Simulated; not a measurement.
A starting guess for CsPbBr3:

```yaml
crystal:
  lattice:
    - [5.87000, 0.00000, 0.00000]
    - [0.00000, 5.87000, 0.00000]
    - [0.00000, 0.00000, 5.87000]
  atoms:
    - { symbol: Br, position: [0.00000, 0.50000, 0.50000] }
    - { symbol: Br, position: [0.50000, 0.00000, 0.50000] }
    - { symbol: Br, position: [0.50000, 0.50000, 0.00000] }
    - { symbol: Pb, position: [0.50000, 0.50000, 0.50000] }
    - { symbol: Cs, position: [0.00000, 0.00000, 0.00000] }
```

**Question.** What pressure does PBE in a plane-wave PAW code find here?

**Answer.** 1.6 GPa.

**Question.** Cell and atoms are relaxed under the start's symmetry. What changes?

**Answer.** The volume grows by 7.3 % and the energy changes by about -13 meV/atom; space group Pm-3m. Structure at the end of this first relaxation, on a coarse k-mesh:
```yaml
crystal:
  lattice:
    - [6.01036, 0.00000, 0.00000]
    - [0.00000, 6.01036, 0.00000]
    - [0.00000, 0.00000, 6.01036]
  atoms:
    - { symbol: Br, position: [0.00000, 0.50000, 0.50000] }
    - { symbol: Br, position: [0.50000, 0.00000, 0.50000] }
    - { symbol: Br, position: [0.50000, 0.50000, 0.00000] }
    - { symbol: Pb, position: [0.50000, 0.50000, 0.50000] }
    - { symbol: Cs, position: [0.00000, 0.00000, 0.00000] }
```

This is a known high-temperature phase of the composition, computed here at zero pressure and temperature. The cell was relaxed with PBE under the symmetry of its start; of distortions, only those at the zone centre were tested, and a threefold mode there came out weakly unstable (about 9i cm⁻¹), so the cubic cell is a saddle point held by symmetry, not a minimum. Scalar-relativistic: spin–orbit coupling is off unless named, which matters more the heavier the elements.

Potentials: the later of the program's two PAW sets.
